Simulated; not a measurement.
Given:

Starting cell, Mg₂Si (antifluorite type, space group Fm-3m):

```
CELL_PARAMETERS angstrom
      0.00000     3.18242     3.18242
      3.18242     0.00000     3.18242
      3.18242     3.18242     0.00000
ATOMIC_POSITIONS crystal
  Si 0.00000 0.00000 0.00000
  Mg 0.25000 0.25000 0.25000
  Mg 0.75000 0.75000 0.75000
```

The atoms are displaced by Q × the pattern below (from a DFPT mode at Γ, largest move 1; Q in Å), at fixed cell. It is one choice among 3 degenerate patterns.

```json
[
 {"atom": "Mg2", "x": "0.000", "y": "0.000", "z": "-1.000"},
 {"atom": "Mg3", "x": "0.000", "y": "0.000", "z": "1.000"}
]
```

Atoms not listed stay in place.

Level of theory: PBE (plane waves to 420 eV, PAW, scalar-relativistic). k mesh 9×9×9 (Γ-centred), Fermi-Dirac smearing 0.05 eV. E stands for the smeared free energy. As the smearing reaches across the gap at some points, energies and forces of such displacements shift with the k mesh and the smearing. Mg2Si was relaxed with its symmetry unable to fall. The zero of ΔE is the undisplaced structure.

The scan covers Q from -0.180 to 0.180 Å in 13 points.

Q: Is the energy the same for equal positive and negative displacements?

A: Even: the same for both signs.

Q: Which space group does the distorted structure have?

A: Immm (No. 71), lowered from Fm-3m.

Q: What is the energy change at Q = 0.180 Å?

A: 196 meV/cell.

Q: What harmonic wavenumber does the curvature at Q = 0 give?

A: 255 cm⁻¹.

(For displaced atoms, the force is minus the slope of the energy, and its curvature is a force constant, which sets phonon frequencies.)
